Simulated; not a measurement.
AcRuSi (BaPtSb-type structure)

Method: PBEsol, scalar-relativistic; no spin polarisation; PAW, 600 eV, 8×8×8 k-mesh, Gaussian smearing of 0.05 eV. The datasets are the program's generated set soft_2.

```cif
data_structure
_symmetry_space_group_name_H-M 'P-6m2'
_symmetry_Int_Tables_number 187
_cell_length_a 4.1297
_cell_length_b 4.1297
_cell_length_c 4.5823
_cell_angle_alpha 90.000
_cell_angle_beta 90.000
_cell_angle_gamma 120.000
_cell_volume 67.68
loop_
_atom_site_label
_atom_site_type_symbol
_atom_site_symmetry_multiplicity
_atom_site_Wyckoff_symbol
_atom_site_fract_x
_atom_site_fract_y
_atom_site_fract_z
_atom_site_occupancy
Ac1 Ac 1 a 0.00000 0.00000 0.00000 1
Ru1 Ru 1 f 0.66667 0.33333 0.50000 1
Si1 Si 1 d 0.33333 0.66667 0.50000 1
```

The start was a prototype's sites filled with these elements, not a measured cell.

Problem. Which orbitals carry the states at the Fermi level, and how many states are there?

Solution. Within 0.1 eV of it: Ru 4d 42 %, Ac 6d 29 %, Si 3p 17 % (shares among the projected shells). The density of states at the Fermi level is about 3.4 states/eV per cell, averaged over 0.3 eV.

Density of states (tetrahedra, averaged over 0.4 eV; states/eV per cell of 3 atoms; energy in eV from the Fermi level; projections on Löwdin-orthogonalised atomic orbitals, summed over sites):

```csv
E,total,Ru 4d,Ac 6d,Si 3p,Ac 5f,Ac 7s
-4.45,0.6,0.2,0.1,0.2,0.0,0.0
-4.05,2.6,0.9,0.3,0.9,0.1,0.2
-3.65,2.8,1.1,0.4,0.9,0.1,0.1
-3.25,3.7,1.7,0.5,1.1,0.1,0.1
-2.85,2.6,1.3,0.4,0.7,0.1,0.1
-2.45,2.2,1.2,0.2,0.6,0.1,0.1
-2.05,3.8,2.6,0.5,0.3,0.1,0.1
-1.65,6.6,4.9,0.8,0.2,0.2,0.1
-1.25,2.5,1.7,0.3,0.2,0.1,0.0
-0.85,2.2,1.2,0.4,0.3,0.1,0.1
-0.45,1.1,0.4,0.3,0.3,0.0,0.0
-0.05,3.0,1.3,0.8,0.5,0.1,0.0
0.35,2.9,1.0,1.0,0.6,0.2,0.0
0.75,2.9,0.7,1.1,0.6,0.2,0.1
1.15,3.0,0.6,1.4,0.4,0.3,0.0
1.55,2.0,0.3,1.0,0.3,0.2,0.0
1.95,0.4,0.1,0.2,0.1,0.1,0.0
2.35,0.2,0.0,0.1,0.0,0.0,0.0
2.75,1.2,0.2,0.5,0.2,0.3,0.0
3.15,1.7,0.2,0.6,0.2,0.5,0.0
```

With 41 valence electrons in the calculation's cell and no magnetic order, the bands, two electrons each, can't all be full or empty: band theory demands a metal. (Only strong correlation, outside this picture, could make a Mott insulator of it.)

Spin–orbit coupling, which matters for such heavy elements, is left out. Spin polarisation wasn't tried.

A run of the PBEsol single point behind this (3 atoms in its input) took 46 s of wall time on 4 threads (processor not recorded). The command was `dft run input.yaml --threads 4 --pin off --max-ram 4096MiB --backend cpu --events-out ev --progress --plain --runs-dir out`. The program was a development build.
